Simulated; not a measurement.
Ir$_{3}$W:
```
CELL_PARAMETERS angstrom
      3.85588     0.00000     0.00000
      0.00000     3.85588     0.00000
      0.00000     0.00000     3.85588
ATOMIC_POSITIONS crystal
  Ir 0.00000 0.50000 0.50000
  Ir 0.50000 0.50000 0.00000
  Ir 0.50000 0.00000 0.50000
  W  0.00000 0.00000 0.00000
```

Relaxed with PBEsol. Special points in fractions of this cell's reciprocal vectors: Γ (0.000, 0.000, 0.000); X (0.000, 0.500, 0.000); M (0.500, 0.500, 0.000); R (0.500, 0.500, 0.500).

List the band energies nearest the Fermi level at these points for plane-wave PAW PBEsol.

In eV from the Fermi level; about four levels below and three above (degenerate sets whole), none deeper than 8.9 eV; points with the same levels are listed once.

```json
[
 {"k": "Γ", "below": "-3.65 -3.65 -3.65 -0.94 -0.94", "above": "0.67 1.32 1.32 1.32"},
 {"k": "X", "below": "-0.61 -0.61 -0.39 -0.20", "above": "1.24 1.32 3.47"},
 {"k": "M", "below": "-2.57 -2.57 -1.64 -1.52 -0.24", "above": "0.08 0.08 2.72 2.72"},
 {"k": "R", "below": "-0.98 -0.68 -0.68 -0.68", "above": "0.72 0.72 0.72"}
]
```

Space group Pm-3m (Cu3Au type). A made-up cell: these elements were put on the sites of a structure type; neither database checked (COD, Materials Project) lists it. COD files the formula under space group No. 194. Whether it is the stable phase at ambient conditions was not checked. Symmetry was held in the PBEsol relaxation; whether a distortion lowers the energy is not shown. The run is not spin-polarised. Scalar-relativistic: spin–orbit coupling is off unless named, which matters more the heavier the elements.

Potentials: the earlier of the program's two PAW sets. The files were generated under PBE; for other functionals the program regenerates the frozen cores, and for LDA and PBEsol the local potential too.
